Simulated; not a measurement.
# Fields on a plane of HfO2 (space group Pnma)

```
CELL_PARAMETERS angstrom
      5.52679     0.00000     0.00000
      0.00000     3.29382     0.00000
      0.00000     0.00000     6.45308
ATOMIC_POSITIONS crystal
  Hf 0.75318 0.25000 0.11130
  Hf 0.24682 0.75000 0.88870
  Hf 0.74682 0.75000 0.61130
  Hf 0.25318 0.25000 0.38870
  O  0.97640 0.75000 0.33944
  O  0.02360 0.25000 0.66056
  O  0.52360 0.25000 0.83944
  O  0.47640 0.75000 0.16056
  O  0.85965 0.75000 0.92544
  O  0.14035 0.25000 0.07456
  O  0.64035 0.25000 0.42544
  O  0.35965 0.75000 0.57456
```

The slice is a (001) plane (indices of the conventional cell) through the point (0.360, 0.750, 0.575) (fractional), spanned by u = [010] and v = [100] in vectors of this cell: u (3.29 Å) and v (5.53 Å, at 90° to u). It covers one period; positions are fractions (u, v).

Atoms on it: Hf at (0.00, 0.39), 0.2 Å off the plane; O at (0.00, 0.00). Other atoms lie within 1 Å of the plane.

The numbers are results of PBEsol (plane waves to 420 eV, PAW, scalar-relativistic), not measurements. k mesh 5×8×4. These are valence fields of a PAW run, semicore shells included where kept as valence: close to a nucleus they are smooth pseudo fields. HfO2 is run without spin polarisation. HfO2 was relaxed with its symmetry unable to fall. Spin-orbit coupling is left out, though Hf is heavy. This structure of HfO2 comes from the Materials Project and wasn't matched to a measured cell, so whether it has been observed is unchecked; the measured ambient cells at hand have space group No. 14 or 225.

```
|......        ....::::....        ....|
|              ....::::....            |
|              ............            |
|              ............            |
|                ........              |
|                                      |
|                                      |
|                                      |
|                                      |
|                                      |
|                                      |
|....                                ..|
|........                        ......|
|::..........                ..........|
|::::::::::....            ....::::::::|
|::--==++==--::....    ....::--==++==--|
|::--**####++--::........::--++####**--|
|..::**@@@@##==::........::==##@@@@**::|
|  ..++@@@@##==--::....::--==##@@@@++..|
|    --**##**==::::....::::==**##**--  |
|::....--====--::........::--====--....|
|==--....::::::............::::::....--|
|**==::..........        ..........::==|
|==--::....                    ....::--|
|::::..                            ..::|
|                                      |
|                                      |
|                                      |
|....                                ..|
|::::..                            ..::|
|::::....        ........        ....::|
|::::....      ............      ....::|
```
Scale: ten equal steps from 0.001 (start of ' ') to 0.109 (end of '@'), in the order ' .:-=+*#%@'. Values: density of the lowest conduction band (whole band as if filled, smooth part) in e/Å³. The map has 19 points along u (two characters each, u = 0 at the left) and 32 along v (v = 0 in the bottom row). 

```
|xxxxxx9999773300000000000033779999xxxx|
|xxxx99999966220000000000002266999999xx|
|99999999774411000000000000114477999999|
|99998877441100000000000000001144778899|
|77776644110000001111111100000011446677|
|33332211000011223333333322110000112233|
|11000000001133556677776655331100000000|
|00000000113355779999999977553311000000|
|00000000224477999999999999774422000000|
|00000011335588999999999999885533110000|
|00000011336688999999999999886633110000|
|00000000225577999999999999775522000000|
|00000000114466889999999988664411000000|
|22221100002244778888888877442200001122|
|66554422110022445566665544220011224455|
|99887755220000112233332211000022557788|
|99999977441100001111111100001144779999|
|xx999999662200000000000000002266999999|
|xxxx99997733110011111111001133779999xx|
|xxxx99997733111122333322111133779999xx|
|xxxx99996633111133444433111133669999xx|
|99999988552211224455554422112255889999|
|99887755221111335555555533111122557788|
|55554422110011224455554422110011224455|
|22221100000011223344443322110000001122|
|22221111000000112222222211000000111122|
|66665533110000001111111100000011335566|
|99998877442200000000000000002244778899|
|99999999774411000000000000114477999999|
|xxxx99998866220000000000002266889999xx|
|xxxxxx9999774411000000001144779999xxxx|
|xxxxxx9999884411000000001144889999xxxx|
```
Scale: ten equal steps from 0.03 (start of '0') to 0.85 (end of '9'), in the order '0123456789'. Values: electron localisation function (ELF). The map has 19 points along u (two characters each, u = 0 at the left) and 32 along v (v = 0 in the bottom row). Points within 0.4 Å of a nucleus are blanked (x), as the pseudised field means little there.

Element round which the density of the highest valence band (whole band, smooth part) is largest on this plane: O. Element round which the density of the lowest conduction band (whole band as if filled, smooth part) is largest on this plane: Hf.
